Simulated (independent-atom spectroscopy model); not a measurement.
# X-ray reflectivity of Sn / Si

Model calculation of the specular X-ray reflectivity by Parratt recursion with Névot-Croce roughness and Henke factors; no beam divergence or background; θ is the grazing angle of incidence, not 2θ. Photon energy 8047.8 eV; layers from the top.

```csv
layer,density (g/cm³),thickness (nm),roughness of its top (nm)
Sn,6.69,25.3,0.98
Si,2.33,substrate,0.34
```

(θ (°), log₁₀ R): (0.090, -0.03), (0.130, -0.04), (0.170, -0.06), (0.210, -0.08), (0.250, -0.11), (0.290, -0.15), (0.330, -0.28), (0.370, -0.78), (0.410, -1.07), (0.450, -1.26), (0.490, -2.11), (0.530, -1.74), (0.570, -1.80), (0.610, -2.57), (0.650, -2.65), (0.690, -2.25), (0.730, -2.50), (0.770, -3.65), (0.810, -3.09), (0.850, -2.75), (0.890, -3.03), (0.930, -4.44), (0.970, -3.59), (1.010, -3.21), (1.050, -3.44), (1.090, -4.52), (1.130, -4.10), (1.170, -3.64), (1.210, -3.77), (1.250, -4.47), (1.290, -4.54), (1.330, -4.04), (1.370, -4.08), (1.410, -4.52), (1.450, -4.79), (1.490, -4.42), (1.530, -4.38), (1.570, -4.64), (1.610, -4.92), (1.650, -4.74), (1.690, -4.66), (1.730, -4.81), (1.770, -5.03), (1.810, -5.00), (1.850, -4.94), (1.890, -5.01), (1.930, -5.16), (1.970, -5.21), (2.010, -5.18), (2.050, -5.22)

The reflectivity stays below one half from 0.37° on. Away from its ends the grid shows 10 minima deeper than 0.02 in log₁₀ R, and log₁₀ R is -5.2 at 2.05°.
